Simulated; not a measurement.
An elastic tensor (GPa, Voigt order, standard axes) from plane-wave PAW PBEsol:

|  | 1 | 2 | 3 | 4 | 5 | 6 |
|---|---|---|---|---|---|---|
| 1 | 409 | 137 | 132 | 0.0 | 0.0 | 0.0 |
| 2 | 137 | 516 | 48.5 | 0.0 | 0.0 | 0.0 |
| 3 | 132 | 48.5 | 342 | 0.0 | 0.0 | 0.0 |
| 4 | 0.0 | 0.0 | 0.0 | 93.3 | 0.0 | 0.0 |
| 5 | 0.0 | 0.0 | 0.0 | 0.0 | 190 | 0.0 |
| 6 | 0.0 | 0.0 | 0.0 | 0.0 | 0.0 | 172 |

**Question.** Which of these materials gives this?
A) InS, Pnnm (In on 4g, S on 4g)
B) CsPbBr3, Pnma (Cs on 4c, Pb on 4a, Br on 4c, Br on 8d)
C) P2Ru, Pnnm (P on 4g, Ru on 2a)
D) ScAl, Cmcm (Sc on 4c, Al on 4c)

**Answer.** C, P2Ru, Pnnm (P on 4g, Ru on 2a)

The first step of the workflow began from a Materials Project structure, measured or hypothetical; the Crystallography Open Database files this formula in space group No. 58, but the cells were not matched. Its standing as an ambient phase is unchecked. Symmetry was held in the PBEsol relaxation; its stability against distortions is not shown here. No spin polarisation was allowed.

Potentials: the later of the program's two PAW sets.
